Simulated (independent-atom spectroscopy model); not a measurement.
# Microprobe k-ratios of Co₂C

Material: Co₂C, density 7.661 g/cm³ (from a cell in the Crystallography Open Database). k-ratios are calculated against notional pure-element standards by Monte Carlo with 8000 tracks; absorption is included, secondary fluorescence is not, and H to Be give no line. Absorption of lines under 1 keV comes from tables that are poor there, so their k-ratios are uncertain by tens of per cent; lines near an edge of the matrix are ill-defined too.

Input settings:

```yaml
task: "epma"
elements: ["Co", "C"]
counts: [2, 1]
density: 7.661   # g/cm^3
beam_energy: 25.0   # keV
take_off_angle: 40   # deg
```

Beam 25 keV at normal incidence, take-off angle 40°.

```csv
line,mass share (%),k-ratio,k / mass fraction,escaping fraction,mean depth (nm)
Co Kα,90.8,0.883,0.97,0.97,460
C Kα,9.2,0.0280,0.30,0.05,600
```

Run: 1.2 s of CPU time on 1 thread of Intel(R) Xeon(R) Processor @ 2.60GHz (shared host), peak memory 0.87 GiB. The time includes the standards where they had not yet been cached.
